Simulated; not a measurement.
HgI2 in space group Cmc2_1 (No. 36; Hg on 4a, I on 4a, I on 4a) at seven volumes, PBE (plane waves, PAW), shape and atoms relaxed at each. The stress tolerance for the shape was 0.05 GPa, about as large as the smaller pressures here, so these and the B₀ and B′ fitted to them are rough. One row is withheld.

| V (Å³/atom) | P (GPa) | gap on the k-mesh (eV) |
|---|---|---|
| 44.936 | 0.28 | 2.21 |
| 46.417 | ? | ? |
| 47.899 | 0.09 | 2.37 |
| 49.380 | 0.00 | 2.40 |
| 50.862 | -0.07 | 2.43 |
| 52.343 | -0.08 | 2.48 |
| 53.824 | -0.10 | 2.52 |

### Question
Fit the shown pressures and predict the withheld one.

### Answer
P = (3/2)B₀(x^(7/2) − x^(5/2))[1 + (3/4)(B′ − 4)(x − 1)] with x = (V₀/V)^(2/3). Least squares on the six rows gives V₀ = 49.439 Å³/atom, B₀ = 1.9 GPa, B′ = 9.53. At V = 46.417, x = 1.0429 and P = 0.16 GPa. The run itself gave 0.20 GPa.

### Question
Do the same for the gap.

### Answer
A parabola in y = ln(V/V₀) gives E_g = 2.40 + (1.6)y + (-4)y² eV; at y = -0.0631 that is 2.29 eV. The run gave 2.30 eV.

The workflow started from a Materials Project entry (that database holds measured and hypothetical structures alike); the Crystallography Open Database files this formula in space group No. 36, but the cells were not matched. Its standing as an ambient phase is unchecked. The cell was relaxed with PBE under the symmetry of its start; whether a distortion lowers the energy is not shown. The volume lies over 15 % above that of the usual cell of this phase: another minimum, or an error of the functional. A crystal of weakly bound molecules computed without a dispersion correction: the cell and the soft elastic constants depend strongly on that. Spin–orbit coupling is left out wherever it is not named.

Potentials: the later of the program's two PAW sets.
